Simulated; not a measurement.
**Two inputs for K6MgSb2S8**

Cell: a Materials Project structure (computed, not necessarily an observed phase), atoms as given.

```
K Mg Sb S
1.0
     8.07197    0.00000    0.00000
     0.27218    8.29070    0.00000
     2.74360    0.25849    8.03094
K Mg Sb S
6 1 2 8
Direct
  0.63253 0.97005 0.74877
  0.43806 0.47758 0.29413
  0.96283 0.62778 0.24540
  0.18416 0.97607 0.70524
  0.25615 0.43543 0.78732
  0.67076 0.00315 0.15697
  0.83120 0.20595 0.41369
  0.74262 0.51661 0.74833
  0.21802 0.06624 0.19869
  0.52257 0.18081 0.48797
  0.59121 0.65032 0.58127
  0.00264 0.23280 0.10573
  0.86277 0.69654 0.89223
  0.99121 0.94514 0.43689
  0.98980 0.38202 0.55604
  0.29724 0.83228 0.02743
  0.56456 0.32684 0.93890
```

Atoms are numbered from 1 in the order listed; like atoms form one site, named after its first atom.

Reference run. Method: Kohn–Sham DFT, PBE, plane waves and PAW, scalar-relativistic, 420 eV cutoff, Γ-centred 5×4×4 k-points, Fermi–Dirac smearing 0.05 eV.

Task: The input is changed as follows: `scf.mixing.algorithm`: not typed → broyden; `scf.mixing.beta`: not typed → 0.05; `kpoints.mp_grid.grid`: [5, 4, 4] → [2, 1, 1]. What happens to V_zz (10²¹ V/m²) and η?

Result: 

```json
{"site": "K1", "atom": "1", "V_zz reference": "-1.65", "η reference": "0.88", "V_zz changed": "-1.71", "η changed": "0.89"}
{"site": "K3", "atom": "3", "V_zz reference": "2.06", "η reference": "0.13", "V_zz changed": "1.99", "η changed": "0.29"}
{"site": "K5", "atom": "5", "V_zz reference": "-1.53", "η reference": "0.78", "V_zz changed": "-1.47", "η changed": "0.94"}
{"site": "K6", "atom": "6", "V_zz reference": "-1.83", "η reference": "0.98", "V_zz changed": "1.76", "η changed": "0.98"}
{"site": "Mg", "atom": "7", "V_zz reference": "-1.98", "η reference": "0.17", "V_zz changed": "-1.96", "η changed": "0.24"}
{"site": "Sb8", "atom": "8", "V_zz reference": "4.74", "η reference": "0.50", "V_zz changed": "4.48", "η changed": "0.54"}
{"site": "Sb9", "atom": "9", "V_zz reference": "-24.3", "η reference": "0.36", "V_zz changed": "-23.2", "η changed": "0.32"}
{"site": "S10", "atom": "10", "V_zz reference": "4.32", "η reference": "0.08", "V_zz changed": "4.82", "η changed": "0.26"}
{"site": "S11", "atom": "11", "V_zz reference": "21.6", "η reference": "0.08", "V_zz changed": "21.3", "η changed": "0.11"}
{"site": "S13", "atom": "13", "V_zz reference": "20.9", "η reference": "0.05", "V_zz changed": "20.7", "η changed": "0.10"}
{"site": "S14", "atom": "14", "V_zz reference": "13.67", "η reference": "0.29", "V_zz changed": "14.00", "η changed": "0.23"}
{"site": "S16", "atom": "16", "V_zz reference": "14.11", "η reference": "0.22", "V_zz changed": "13.87", "η changed": "0.21"}
```

The largest change of V_zz along a kept axis is on Sb9, from -24.3 to -23.2. In per cent, |V_zz| changes by -4 to +4 on K, -1 on Mg, -6 to -5 on Sb, -2 to +12 on S (all sites that start above 0.5, bar those whose gradient vanishes or changes sign or whose main axis turns by over 40°). Where |V_zz| stays above 0.1 and the axes keep their order, η moves most on S10, from 0.08 to 0.26. On K6 the largest principal value lies along another axis in the second run, so the two V_zz can't be compared directly. The table leaves out 5 of the 17 sites, with |V_zz| up to 22.07; their tensors move by 0.68 at most along any direction. The statements above cover all sites. SCF iterations: 8 and 14. In the changed run the k-mesh is coarser than the standard one, so its values aren't converged ones.

On the reference run: Without spin–orbit coupling (the program notes it for Sb) the gradients can shift by some per cent, and by up to a factor of two, as the program warns. With these PAW files V_zz is typically within 2 to 3 % of all-electron values, but misses above 10 % occur on Sb.

Of two timed runs behind this (inputs of 17 atoms), the shorter took 22 s of wall time and the longer 3.9 min, on 2 threads of Intel Xeon at 2.5 GHz (Skylake/Cascade Lake). Launch command: `dft run input.yaml --threads 2 --pin off --max-ram 5120MiB --backend cpu --events-out ev --progress --plain --runs-dir out`. The hosts were shared, and the program was a development build.
